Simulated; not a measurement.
## All-electron single point on TaNi

The cell: TaNi in a generated model structure, space group F-43m, 4 atoms, 20.62 Å³ an atom.

```
CELL_PARAMETERS angstrom
-5.48421 0.00000 5.48421
0.00000 2.74210 2.74210
-2.74210 2.74210 0.00000
ATOMIC_POSITIONS crystal
Ta 0.00000 0.00000 0.00000
Ni 0.12500 0.25000 0.25000
Ta 0.50000 0.00000 0.00000
Ni 0.62500 0.25000 0.25000
```

Method: PBE, scalar-relativistic, point nuclei, basis target 0.25 meV an atom; all-electron full-potential LAPW. Sampling: 3×6×6 (shift 0.5, 0.5, 0.5) k-points, Fermi–Dirac smearing of 0.05 eV. Collinear spin, started from 0, 2, 0, 2 μB on the atoms as listed. A denser mesh would move the values somewhat. Open d or f shells end in the lowest state reached from this start, which needn't be the ground state. The mesh has less symmetry than the crystal, so forces and stress needn't keep the space group. Atoms are numbered as listed.

Q: Predict forces, stress and pressure. Where do the moments end?

A: 
Forces (eV/Å): Ta1 (-0.005, 0.005, 0.005); Ni2 (0.005, -0.005, -0.005); Ta3 (-0.005, 0.005, 0.005); Ni4 (0.005, -0.005, -0.005).

Stress tensor (GPa, compression positive), pressure -0.47 GPa:
```
-0.47  0.13  0.13
 0.13 -0.47 -0.13
 0.13 -0.13 -0.47
```

Absolute spin moment 0.00 μB a cell, net 0.00.

The PBE single point behind this (4 atoms in its input) took 15 min on one thread (processor not recorded). Launch command: `dft run in.yaml --backend cpu --pin off --plain --threads 1 --events-out e.ndjson --runs-dir o`. The host was shared with other jobs. The program was a development build.
